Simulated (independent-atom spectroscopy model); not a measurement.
X-ray reflectivity of VO₂ / Si

Model calculation of the specular X-ray reflectivity by Parratt recursion with Névot-Croce roughness and Henke factors; no beam divergence or background; θ is the grazing angle of incidence, not 2θ. Photon energy 6930.3 eV; layers from the top.

```csv
layer,density (g/cm³),thickness (nm),roughness of its top (nm)
VO₂,3.96,3.66,0.67
Si,2.33,substrate,0.5
```

| θ (°) | log₁₀ R |
| --- | --- |
| 0.1 | -0.02 |
| 0.15 | -0.03 |
| 0.2 | -0.06 |
| 0.25 | -0.12 |
| 0.3 | -0.79 |
| 0.35 | -1.11 |
| 0.4 | -1.34 |
| 0.45 | -1.53 |
| 0.5 | -1.70 |
| 0.55 | -1.86 |
| 0.6 | -2.00 |
| 0.65 | -2.15 |
| 0.7 | -2.29 |
| 0.75 | -2.43 |
| 0.8 | -2.57 |
| 0.85 | -2.71 |
| 0.9 | -2.86 |
| 0.95 | -3.02 |
| 1 | -3.18 |
| 1.05 | -3.35 |
| 1.1 | -3.53 |
| 1.15 | -3.72 |
| 1.2 | -3.92 |
| 1.25 | -4.13 |
| 1.3 | -4.36 |
| 1.35 | -4.59 |
| 1.4 | -4.81 |
| 1.45 | -4.98 |
| 1.5 | -5.06 |
| 1.55 | -5.07 |
| 1.6 | -5.04 |
| 1.65 | -5.00 |
| 1.7 | -4.98 |
| 1.75 | -4.97 |
| 1.8 | -4.97 |
| 1.85 | -4.99 |
| 1.9 | -5.02 |
| 1.95 | -5.06 |
| 2 | -5.11 |
| 2.05 | -5.18 |

The reflectivity stays below one half from 0.3° on. Away from its ends the grid shows 1 minimum deeper than 0.02 in log₁₀ R, and log₁₀ R is -5.2 at 2.05°.
